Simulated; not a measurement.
# PaTe₂ (fluorite structure): what the numbers say

The computed numbers are results of PBE, scalar-relativistic (collinear spin) in a plane-wave PAW code at 420 eV, 8×8×8 k-mesh, Gaussian smearing of 0.05 eV. The datasets are the program's generated set soft_2.

The structure was built from a prototype; whether the compound forms in it isn't claimed.

The relaxed structure (symmetry read at 0.01 Å). Symmetry: Fm-3m, No. 225, cubic system. Conventional cell: a = 7.412 Å, b = 7.412 Å, c = 7.412 Å, α = 90.00°, β = 90.00°, γ = 90.00°. Pa (site symmetry m-3m) is surrounded by 8 Te at 3.21 Å. Te (site symmetry -43m) is surrounded by 4 Pa at 3.21 Å. (Neighbours are counted to 15 % beyond the shortest distance.)

The electronic state has lower symmetry than the lattice and leaves a non-hydrostatic stress of up to 0.2 GPa in this cell.

Results at this level of theory:

```
Volume                                                : 33.94 Å³/atom
Band gap                                              : zero (metallic)
Density of states at the Fermi level                  : 2.0 states/(eV·atom)
Magnetic state                                        : ferromagnetic (the only order tried)
Site spin moments                                     : Pa 0.97 μB
Spin moment of the cell                               : 1.00 μB
Bader charges                                         : Pa 1.75; Te -0.88 e
f electrons (orthogonalised atomic orbitals)          : Pa 1.94
Formation energy from the elements (0 K, uncorrected) : -0.72 eV/atom
Bulk modulus (Birch–Murnaghan)                        : 53 GPa
```

Problem. Should it be a metal or an insulator?

Solution. Formal charges Pa⁴⁺, Te²⁻ leave Pa⁴⁺ with an open 5f¹ shell. Nothing in this functional splits the part-filled shell enough, so f states lie at the Fermi level.

Hund's first rule gives Pa⁴⁺ with 1 f electron 1 unpaired spin, a spin moment of 1 μB; the run has 0.97 μB on Pa (atomic spheres) and 1.94 f electrons on orthogonalised orbitals. The moment is close to the ion's, so the f band is nearly fully polarised, though its occupations are fractional. Without spin–orbit coupling the orbital moment, which opposes the spin in such a shell (free ion: L = 3 beside 2S = 1), is missing, so this isn't the moment that neutrons would see.

Problem. How ionic is it?

Solution. Bader charges against formal ones: Pa +1.75 (+4), Te −0.88 (−2). The cations give up 44 % of the formal charge; Bader charges stay under formal ones because the anions' density reaches into the cations' basins, the more so the higher the formal charge and the softer the anion.

Problem. How stiff is it, in energy terms?

Solution. B0·V0 = 52.6 GPa × 33.93 Å³ = 11.14 eV/atom sets the scale: near the minimum ΔE ≈ ½ B0 V0 x², with x = V/V0 − 1, and a pressure of 0.5 GPa squeezes the volume by about 1 %. At the ends of the curve: x = −5.5 % predicts 16.7 meV/atom and the run gives 18.2; x = +10.0 % predicts 56.0 meV/atom and the run gives 48.4. Compression costs more and expansion less than the parabola says, since the crystal stiffens as it shrinks; B0′ measures that.

Semilocal functionals without a Hubbard U often give a metal, as here, for f-electron compounds that are insulators. These numbers lack spin–orbit coupling. The run wasn't fully tested for a lower electronic state. The order of the orbitals lowers the symmetry, along an axis that is one of several equivalent ones. Site moments are of spin, integrated over atomic spheres. Only parallel moments were tried, so the real magnetic order may be another.

Run times: 8 of the runs behind this (inputs of 3 atoms) took 53 s to 3.6 min of wall time each (median 3.4 min), on 2 threads of Arm Neoverse N1. Launch command: `dft run input.yaml --threads 2 --pin off --max-ram 3072MiB --backend cpu --events-out ev --progress --plain --runs-dir out`. The hosts were shared, so the times are rough. The program was a development build.
